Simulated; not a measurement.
TiO2:
```
CELL_PARAMETERS angstrom
      5.11905     0.00000     0.00000
      0.00000     9.16956     0.00000
      0.00000     0.00000     5.43977
ATOMIC_POSITIONS crystal
  Ti 0.13797 0.37108 0.40478
  Ti 0.86203 0.62892 0.59522
  Ti 0.36203 0.62892 0.90478
  Ti 0.63797 0.37108 0.09522
  Ti 0.63797 0.12892 0.59522
  Ti 0.36203 0.87108 0.40478
  Ti 0.86203 0.87108 0.09522
  Ti 0.13797 0.12892 0.90478
  O  0.46470 0.26999 0.39074
  O  0.53530 0.73001 0.60926
  O  0.03530 0.73001 0.89074
  O  0.96470 0.26999 0.10926
  O  0.96470 0.23001 0.60926
  O  0.03530 0.76999 0.39074
  O  0.53530 0.76999 0.10926
  O  0.46470 0.23001 0.89074
  O  0.81578 0.01034 0.85154
  O  0.18422 0.98966 0.14846
  O  0.68422 0.98966 0.35154
  O  0.31578 0.01034 0.64846
  O  0.31578 0.48966 0.14846
  O  0.68422 0.51034 0.85154
  O  0.18422 0.51034 0.64846
  O  0.81578 0.48966 0.35154
```

Relaxed with PBEsol.

Task: Which orbitals make up the states near the band edges in PBEsol in a plane-wave PAW code?

Result: Top 1 eV of the valence band: O 2p 92 %, Ti 3d 6 %. Bottom 1 eV of the conduction band: Ti 3d 89 %, O 2p 9 %. Projections are on Löwdin-orthogonalised atomic valence shells; empty p or d shells of many metals are not among them.

Task: Tabulate the density of states.

Result: States/eV per cell of 24 atoms, in 0.25 eV bins, energy from the valence-band maximum.

| E (eV) | total | O 2p | Ti 3d | O 2s |
|---|---|---|---|---|
| -5.10 | 0.00 | 0.00 | 0.00 | 0.00 |
| -4.85 | 13.04 | 9.14 | 2.97 | 0.06 |
| -4.60 | 27.32 | 19.13 | 6.70 | 0.13 |
| -4.35 | 22.46 | 15.89 | 5.70 | 0.11 |
| -4.10 | 24.19 | 17.44 | 5.95 | 0.10 |
| -3.85 | 26.27 | 19.04 | 6.44 | 0.12 |
| -3.60 | 20.05 | 14.78 | 4.66 | 0.12 |
| -3.35 | 15.79 | 11.65 | 3.64 | 0.13 |
| -3.10 | 17.35 | 13.05 | 3.69 | 0.20 |
| -2.85 | 15.63 | 12.07 | 2.93 | 0.20 |
| -2.60 | 17.67 | 13.98 | 2.94 | 0.24 |
| -2.35 | 20.97 | 16.86 | 3.33 | 0.24 |
| -2.10 | 16.66 | 13.71 | 2.35 | 0.18 |
| -1.85 | 18.74 | 15.87 | 2.23 | 0.17 |
| -1.60 | 23.34 | 20.35 | 2.27 | 0.16 |
| -1.35 | 19.56 | 17.01 | 2.03 | 0.11 |
| -1.10 | 21.79 | 19.26 | 2.06 | 0.10 |
| -0.85 | 24.94 | 22.74 | 1.75 | 0.10 |
| -0.60 | 22.18 | 20.64 | 1.21 | 0.07 |
| -0.35 | 12.98 | 12.22 | 0.62 | 0.03 |
| -0.10 | 3.07 | 2.92 | 0.12 | 0.00 |
| 0.15 | 0.00 | 0.00 | 0.00 | 0.00 |
| 0.40 | 0.00 | 0.00 | 0.00 | 0.00 |
| 0.65 | 0.00 | 0.00 | 0.00 | 0.00 |
| 0.90 | 0.00 | 0.00 | 0.00 | 0.00 |
| 1.15 | 0.00 | 0.00 | 0.00 | 0.00 |
| 1.40 | 0.00 | 0.00 | 0.00 | 0.00 |
| 1.65 | 0.00 | 0.00 | 0.00 | 0.00 |
| 1.90 | 0.00 | 0.00 | 0.00 | 0.00 |
| 2.15 | 0.00 | 0.00 | 0.00 | 0.00 |
| 2.40 | 1.01 | 0.08 | 0.92 | 0.00 |
| 2.65 | 5.25 | 0.40 | 4.77 | 0.02 |
| 2.90 | 30.61 | 2.57 | 27.40 | 0.22 |
| 3.15 | 31.79 | 2.95 | 28.21 | 0.21 |
| 3.40 | 26.04 | 3.39 | 22.04 | 0.20 |
| 3.65 | 22.16 | 3.55 | 18.00 | 0.20 |
| 3.90 | 23.73 | 4.53 | 18.54 | 0.18 |
| 4.15 | 23.75 | 5.18 | 17.79 | 0.17 |
| 4.40 | 20.04 | 4.94 | 14.24 | 0.12 |
| 4.65 | 7.61 | 1.98 | 5.18 | 0.04 |
| 4.90 | 0.00 | 0.00 | 0.00 | 0.00 |
| 5.15 | 1.36 | 0.10 | 1.03 | 0.18 |
| 5.40 | 12.87 | 1.31 | 9.44 | 1.62 |
| 5.65 | 14.04 | 2.06 | 10.00 | 1.46 |
| 5.90 | 10.46 | 2.05 | 7.20 | 0.82 |
| 6.15 | 16.04 | 3.63 | 10.79 | 1.05 |
| 6.40 | 13.12 | 3.38 | 8.61 | 0.66 |
| 6.65 | 17.37 | 4.95 | 11.13 | 0.67 |
| 6.90 | 9.66 | 2.87 | 6.13 | 0.33 |

Space group Pbca. Symmetry was held in the PBEsol relaxation. The run is not spin-polarised.

Potentials: the earlier of the program's two PAW sets. The files were generated under PBE; for other functionals the program regenerates the frozen cores, and for LDA and PBEsol the local potential too.
